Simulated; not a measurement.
Given:

NiBi:
```cif
data_Bi2Ni2
_chemical_formula_sum 'Ni2 Bi2'
_space_group_name_H-M_alt 'P 1'
_space_group_IT_number 1
_cell_length_a 4.11796
_cell_length_b 4.11796
_cell_length_c 5.24013
_cell_angle_alpha 90.000
_cell_angle_beta 90.000
_cell_angle_gamma 120.000
loop_
_space_group_symop_operation_xyz
  'x, y, z'
loop_
_atom_site_label
_atom_site_type_symbol
_atom_site_fract_x
_atom_site_fract_y
_atom_site_fract_z
_atom_site_occupancy
Ni1 Ni 0.00000 0.00000 0.50000 1
Ni2 Ni 0.00000 0.00000 0.00000 1
Bi1 Bi 0.33333 0.66667 0.25000 1
Bi2 Bi 0.66667 0.33333 0.75000 1
```

This is the r²SCAN-relaxed structure.

Q: All from r²SCAN (plane waves, PAW), unless another level is named. Estimate the density of states at the Fermi level.

A: 0.64 states/eV per atom (mean over ±0.08 eV).

Q: Predict the formation energy from the elements (no fitted shifts).

A: 0.025 eV/atom.

Q: Next, the gap with spin–orbit coupling?

A: none (metallic).

Space group P6_3/mmc (NiAs type). The first step of the workflow began from a Materials Project structure, measured or hypothetical; the Crystallography Open Database copy checked does not list it. Whether it is the stable phase at ambient conditions was not checked. Symmetry was held in the r²SCAN relaxation; of distortions, only those at the zone centre were tested. No spin polarisation was allowed in NiBi, while the nickel reference is ferromagnetic. The references are the lowest solids computed at this level, not always the standard phases. Scalar-relativistic: spin–orbit coupling is off unless named, which matters more the heavier the elements.

Potentials: the later of the program's two PAW sets.
